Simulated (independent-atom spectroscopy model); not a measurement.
**Electron backscattering and penetration of Nb₃Sn**

Material: Nb₃Sn, density 8.956 g/cm³ (from a cell in the Crystallography Open Database). Simulated by single-scattering Monte Carlo in a thick homogeneous target (6000 tracks per energy, so values carry statistical noise): Dirac partial-wave elastic cross sections of free atoms and continuous slowing down by the Joy-Luo formula, without straggling or secondary electrons. Tracks are followed down to 3 % of the beam energy or 100 eV, whichever is larger.

Input settings:

```yaml
task: "sem"
elements: ["Nb", "Sn"]
counts: [3, 1]
density: 8.956   # g/cm^3
beam_energy: [5, 25, 50]   # keV
tilt: 0   # deg
```

Beam tilt 0° from the normal.

```
beam (keV)  backscatter coefficient  mean exit energy / beam energy  depth holding 99 % of tracks (nm)  median deposition depth (nm)  radius holding 90 % of exits (nm)
         5                     0.38                            0.72                                120                            35                                 60
        25                     0.38                            0.73                               1500                           450                                830
        50                     0.39                            0.73                               4700                          1400                               2700
```

Run: 2.5 s of CPU time on 1 thread of Intel(R) Xeon(R) Processor @ 2.60GHz (shared host), peak memory 0.87 GiB.
